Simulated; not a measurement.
A run. Input:

Input:
```yaml
crystal:
  lattice:
    - [2.9389954321, 0.0, 0.0]
    - [-1.469497716, 2.5452447058, 0.0]
    - [0.0, 0.0, 4.6481634589]
  atoms:
    - { symbol: Ti, position: [0.3333333333, 0.6666666667, 0.25] }
    - { symbol: Ti, position: [0.6666666667, 0.3333333333, 0.75] }
kpoints:
  mp_grid: { grid: [16, 16, 9] }
  band_path:
    path:
      - [[0.0, 0.0, 0.0], [0.5, 0.0, 0.0], [0.3333333333, 0.3333333333, 0.0], [0.0, 0.0, 0.0], [0.0, 0.0, 0.5], [0.5, 0.0, 0.5], [0.3333333333, 0.3333333333, 0.5], [0.0, 0.0, 0.5]]  # Γ-M-K-Γ-A-L-H-A
      - [[0.5, 0.0, 0.5], [0.5, 0.0, 0.0]]  # L-M
      - [[0.3333333333, 0.3333333333, 0.5], [0.3333333333, 0.3333333333, 0.0]]  # H-K
    npoints: 12
basis: { xc_grid: 2 }
hamiltonian:
  xc: pbe
  pseudopotentials: { paw: { folder: ./paw }, kind: paw }
scf:
  n_extra_bands: 8
  convergence: { dr2_threshold: 0.0000000001 }
  occupations: { method: gaussian, width: 0.1 }
checkpoint: { write: metal.run }
output:
  forces: true
  stress: true
  eigenvalues: true
  cutoff_correction: 700 eV
  dos:
    e_range: [-15.0, 12.0]
    de: 0.05
    nscf_kmesh: { grid: [24, 24, 13] }
    projected: { site_lists: { cell: [Ti] } }
```

Output (shortened):

```
Pseudopotential: Ti, paw, valence charge 12
Functional definition: PBE
Crystal: 2 atoms, lattice volume = 34.770 Å³
Basis set: ecut = 420 eV, 687 PW (Γ), exchange–correlation on 40×40×64 points (8 copies of the dense FFT grid, shifted against one another)
Bands: 20, of which v1, the nominal top of the filled ones, is band 12 counted from 1 (11 counted from 0)
Symmetry: 24 space group operations
Space group: P63/mmc (ITA 194), of the structure as read, at distance tolerance 3.3e-5 Å
k-points: 150 of 2304
SCF iter   1: F=—  HF=-4999.738244 eV  |F-HF|=—  |Δ(HF+E_count)|=         —  Δρ=5.90e-2  dr2=1.27e0  ethr=3.10e-3  ⟨swp⟩=4.4  Hψ=12448  notcnv=0  defer=2
preconditioner: auto → none
SCF iter   2: F=—  HF=-4999.476464 eV  |F-HF|=—  |Δ(HF+E_count)|=   2.62e-1  Δρ=3.43e-2  dr2=4.52e-1  ethr=3.10e-3  ⟨swp⟩=2.0  Hψ=5124  notcnv=0  defer=239
SCF iter   3: F=—  HF=-4999.342191 eV  |F-HF|=—  |Δ(HF+E_count)|=   1.34e-1  Δρ=1.42e-3  dr2=3.92e-4  ethr=1.88e-3  ⟨swp⟩=2.7  Hψ=4990  notcnv=0  defer=239
SCF iter   4: F=—  HF=-4999.342366 eV  |F-HF|=—  |Δ(HF+E_count)|=   1.75e-4  Δρ=1.90e-4  dr2=6.43e-6  ethr=1.63e-6  ⟨swp⟩=2.4  Hψ=5041  notcnv=0  defer=229
SCF iter   5: F=—  HF=-4999.342398 eV  |F-HF|=—  |Δ(HF+E_count)|=   3.22e-5  Δρ=7.02e-5  dr2=1.03e-6  ethr=2.68e-8  ⟨swp⟩=2.1  Hψ=4469  notcnv=0  defer=229
SCF iter   6: F=—  HF=-4999.342395 eV  |F-HF|=—  |Δ(HF+E_count)|=   2.84e-6  Δρ=7.45e-6  dr2=1.09e-8  ethr=4.30e-9  ⟨swp⟩=2.6  Hψ=4310  notcnv=0  defer=229
SCF iter   7: F=—  HF=-4999.342395 eV  |F-HF|=—  |Δ(HF+E_count)|=   3.39e-9  Δρ=1.24e-6  dr2=5.17e-10  ethr=4.55e-11  ⟨swp⟩=2.8  Hψ=4714  notcnv=0  defer=229
SCF iter   8: F=-4999.342395 eV  HF=-4999.342395 eV  |F-HF|=2.73e-12  |Δ(HF+E_count)|=  1.40e-10  Δρ=1.09e-7  dr2=3.00e-12  ethr=1.00e-12  ⟨swp⟩=7.9  Hψ=10041  notcnv=0
SCF 1 converged in 8 iterations: F = -4999.342395 eV  dr2 = 3.00e-12
NSCF: frozen V_eff on 111 k-points
NSCF: frozen V_eff on 427 k-points
SCF converged after 8 iterations
Free energy (F): -4999.342395 eV
Harris-Foulkes:  -4999.342395 eV  (|F-HF|=2.73e-12)
Internal energy: -4999.332842 eV  (E = F + TS)
E sigma→0 (E₀):  -4999.337618 eV
Entropy (-TS):   -0.009553 eV (-4.777 meV/atom)
Estimated correction to a cutoff of 700 eV: -0.004307 eV
Fermi energy:    13.286505 eV
--- Per-component energies (eV) ---
  E_band       = -317.473799
  E_kinetic    = 562.062601
  E_local      = -1746.701733  (includes V_loc(G=0)·N_el)
  E_nonlocal   = 120.824378
  E_hartree    = 692.425767
  E_xc         = -232.295272
  E_vxc        = -290.873559  (∫ρ·V_xc dr)
  E_paw        = -2084.238288  (= ΣΔE_a)
  E_vpaw       = -347.636929  (= ΣTr[D̂ρ^β])
  E_aug_tail   = -0.000165  (compensation charges beyond the density's cutoff)
  E_ewald      = -2311.410129
  E_smearing   = -0.009553  (= −TS)
  E_closure    = 0.000000  (closes the sum)
  Σ components = -4999.342395   (vs F -4999.342395, Δ=0.00e0)
  [band-id]    e_kinetic+e_local+e_nonlocal+2·e_hartree+e_vxc+e_vpaw+e_augmentation_tail = -317.473873   (vs E_band -317.473799, Δ=-7.45e-5)
--- Forces (eV/Å), atoms counted from 1 ---
  atom   1  Ti     0.00000000     0.00000000     0.00000000
  atom   2  Ti     0.00000000     0.00000000     0.00000000
  max |Σ_I F_I| component: 1.85e-17 eV/Å
--- Stress (GPa, compression-positive) ---
        0.002153       0.000000       0.000000
        0.000000       0.002153       0.000000
        0.000000       0.000000      -0.001767
  P = ⅓ Tr σ = 0.0008 GPa (0.008 kbar)
--- Band table (eV; the first three rows and the last of 150) ---
  k-point 0: bands = ["-43.5382", "-43.4000", "-20.1473", "-19.5039", "-19.5039", "-19.4355", "-19.4021", "-19.4021", "7.0960", "10.5957", "14.0481", "14.0518", "14.0518", "14.1755", "14.5536", "14.5536", "14.8983", "14.8983", "16.4366", "16.4366"]
  k-point 1: bands = ["-43.5341", "-43.4042", "-20.1267", "-19.5008", "-19.5008", "-19.4579", "-19.4052", "-19.4052", "7.2003", "10.5434", "13.8689", "13.9998", "13.9998", "14.1173", "14.4957", "14.4957", "15.0177", "15.0177", "16.4438", "16.4438"]
  k-point 2: bands = ["-43.5222", "-43.4163", "-20.0669", "-19.5219", "-19.4920", "-19.4920", "-19.4141", "-19.4141", "7.5060", "10.3414", "13.5115", "13.9156", "13.9156", "13.9540", "14.3498", "14.3498", "15.2951", "15.2951", "16.4380", "16.4380"]
  k-point 149: bands = ["-43.3902", "-43.3884", "-19.9618", "-19.9573", "-19.7847", "-19.7459", "-19.5367", "-19.5302", "11.8467", "11.8893", "12.3010", "12.3847", "13.0326", "13.1018", "14.8455", "15.0995", "16.4158", "16.4893", "19.6614", "19.8455"]
```

Cost: very roughly 26 core-seconds on shared cores.

Space group P6_3/mmc (hcp (Mg type)). Symmetry was held in the PBE relaxation. No spin polarisation was allowed.

Potentials: the earlier of the program's two PAW sets.

The program is a plane-wave DFT code.
